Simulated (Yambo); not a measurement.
Yambo run on SiBr$_{3}$ (space group C2/m, No. 12). The wavefunctions are PBEsol (Quantum ESPRESSO, PseudoDojo norm-conserving, 46 Ry, no spin-orbit coupling) ones on a 2×2×2 mesh (25 occupied bands); a = 6.6206 Å, b = 6.6206 Å, c = 7.5034 Å, α = 98.94°, β = 98.94°, γ = 119.73°.

Yambo input:

```
rim_cut
gw0
dyson
el_el_corr
HF_and_locXC
ppa
em1d
RandQpts= 1000000
RandGvec= 1 Ry
EXXRLvcs= 46 Ry
VXCRLvcs= 184 Ry
Chimod= "HARTREE"
% BndsRnXp
 1 | 393 |
%
NGsBlkXp= 7 Ry
% LongDrXp
 1.0 | 1.0 | 1.0 |
%
PPAPntXp= 27.2114 eV
% GbndRnge
 1 | 245 |
%
GTermKind= "none"
DysSolver= "n"
ExtendOut
% QPkrange
 2 | 2 | 25 | 26 |
 6 | 6 | 25 | 25 |
%
```

k points by index: 2 = (0, 0, -0.5), 6 = (-0.5, -0.5, -0.5).

The o-*.qp file then holds:

```
#    K-point    Band    Eo [eV]    E [eV]    E-Eo [eV]    Vxc [eV]    Vnlxc [eV]    Sc|Eo [eV]    Sc|E [eV]    dSc/dw|Eo [eV]    Re(Z)    Im(Z)
#
    2    25    -0.005494    -1.127005    -1.121510    -12.44044    -15.50128    1.682030    1.939334    -6.242432    0.813399    -0.001371
    2    26    3.816500    4.985849    1.169349    -10.88082    -6.540967    -2.925742    -3.170501    -5.695205    0.826926    -0.001166
    6    25    0.000000    -1.114720    -1.114720    -12.54062    -15.61608    1.704262    1.960736    -6.260198    0.812967    -0.001358
```
(The two width columns are left out.) Convergence of these settings isn't established.

Geometry relaxed with PBE+D3(BJ).
